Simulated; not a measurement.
An input:

Input:
```yaml
crystal:
  lattice:
    - [4.3482529457, 0.0, 0.0]
    - [-2.1741264729, 3.7656975131, 0.0]
    - [0.0, 0.0, 7.0879075935]
  atoms:
    - { symbol: Cd, position: [0.6666666667, 0.3333333333, 0.0006163892] }
    - { symbol: Cd, position: [0.3333333333, 0.6666666667, 0.5006163892] }
    - { symbol: Se, position: [0.6666666667, 0.3333333333, 0.6245836108] }
    - { symbol: Se, position: [0.3333333333, 0.6666666667, 0.1245836108] }
kpoints:
  mp_grid: { grid: [6, 6, 3] }
  band_path:
    path:
      - [[0.0, 0.0, 0.0], [0.5, 0.0, 0.0], [0.3333333333, 0.3333333333, 0.0], [0.0, 0.0, 0.0], [0.0, 0.0, 0.5], [0.5, 0.0, 0.5], [0.3333333333, 0.3333333333, 0.5], [0.0, 0.0, 0.5]]  # Γ-M-K-Γ-A-L-H-A
      - [[0.5, 0.0, 0.5], [0.5, 0.0, 0.0]]  # L-M
      - [[0.3333333333, 0.3333333333, 0.5], [0.3333333333, 0.3333333333, 0.0]]  # H-K
    npoints: 3
hamiltonian:
  xc: hse06
  pseudopotentials: { kind: paw }
scf:
  n_extra_bands: 8
  occupations: { method: fixed }
checkpoint: { write: static.run }
output:
  forces: true
  stress: true
  eigenvalues: true
  dos:
    e_range: [-15.0, 12.0]
    de: 0.05
    projected: { site_lists: { cell: [Cd, Se] } }
```

Q: How many symmetry operations and irreducible k-points will the run report?

A: 12 operations, 14 of 108 k-points.

Q: With a cutoff of 420 eV, how many plane waves at Γ?

A: 2297.

It took around 8 core-minutes (rough) on shared server cores.

Space group P6_3mc (wurtzite). The cell was relaxed with HSE06 under the symmetry of its start.

Potentials: the later of the program's two PAW sets.

The program is a plane-wave DFT code.
